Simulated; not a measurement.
**TiRhC: balancing the decomposition**

Method: DFT PBE, scalar-relativistic, plane waves, PAW. Settings: cutoff 420 eV, Γ-centred meshes spaced at most about 0.3 Å⁻¹, and about 0.25 Å⁻¹ or finer for metals (2π included), Gaussian smearing. No spin polarisation.

Energies over the elements count from the elements' standard structures at the same level, with no fitted energy shifts.

All energies are static (0 K, no zero-point motion). The reference form of C is held partly by dispersion forces, which this level lacks.

A trial structure of TiRhC (reached from: ErNiAs type (P-6m2) distorted into a subgroup; relaxed: space group P3m1 (No. 156), a = 3.111 Å, c = 4.420 Å) has a formation energy of -0.288 eV/atom. At its composition the lowest mixture among the elements and 8 reference phases computed alike (others may be missing) consists of these:

| phase | source | ΔE_f (eV/atom) |
| --- | --- | --- |
| C (solid) | element | 0.000 |
| TiC (Fm-3m) | textbook type | -0.831 |
| TiRh3 (Pm-3m) | COD | -0.629 |

Q: Write the balanced decomposition and find its energy per atom, per formula unit and per mole of formula units.

A: Balancing Ti, Rh and C gives 3 TiRhC → C + 2 TiC + TiRh3. The left side holds 9 atoms, and the products take 1/9 (C), 4/9 (TiC) and 4/9 (TiRh3) of them. The mixture therefore lies at 1/9 × (0.000) + 4/9 × (-0.831) + 4/9 × (-0.629) = -0.649 eV/atom. The reaction energy is -0.649 − (-0.288) = -0.361 eV/atom. Times 3 atoms that is -1.083 eV per TiRhC, and times 96.485 it is -104 kJ per mole of TiRhC. Decomposition is downhill, so the trial structure is unstable against this mixture.
